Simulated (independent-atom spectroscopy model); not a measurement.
**X-ray reflectivity of La₂O₃ / GaN**

Model calculation of the specular X-ray reflectivity by Parratt recursion with Névot-Croce roughness and Henke factors; no beam divergence or background; θ is the grazing angle of incidence, not 2θ. Photon energy 10000 eV; layers from the top.

| layer | density (g/cm³) | thickness (nm) | roughness of its top (nm) |
| --- | --- | --- | --- |
| La₂O₃ | 5.83 | 3.62 | 0.3 |
| GaN | 6.15 | substrate | 0.53 |

(θ (°), log₁₀ R): (0.100, -0.03), (0.150, -0.05), (0.200, -0.07), (0.250, -0.13), (0.300, -1.04), (0.350, -1.53), (0.400, -1.85), (0.450, -2.10), (0.500, -2.30), (0.550, -2.46), (0.600, -2.61), (0.650, -2.74), (0.700, -2.87), (0.750, -2.99), (0.800, -3.12), (0.850, -3.24), (0.900, -3.36), (0.950, -3.48), (1.000, -3.60), (1.050, -3.72), (1.100, -3.84), (1.150, -3.95), (1.200, -4.05), (1.250, -4.15), (1.300, -4.24), (1.350, -4.32), (1.400, -4.39), (1.450, -4.45), (1.500, -4.52), (1.550, -4.58), (1.600, -4.64), (1.650, -4.71), (1.700, -4.78), (1.750, -4.84), (1.800, -4.92), (1.850, -4.99), (1.900, -5.07), (1.950, -5.14), (2.000, -5.22), (2.050, -5.29), (2.100, -5.37), (2.150, -5.44), (2.200, -5.51), (2.250, -5.58), (2.300, -5.64), (2.350, -5.71), (2.400, -5.77), (2.450, -5.83), (2.500, -5.89), (2.550, -5.95)

The reflectivity stays below one half from 0.3° on. Away from its ends the grid shows no minima deeper than 0.02 in log₁₀ R, and log₁₀ R is -6.0 at 2.55°.
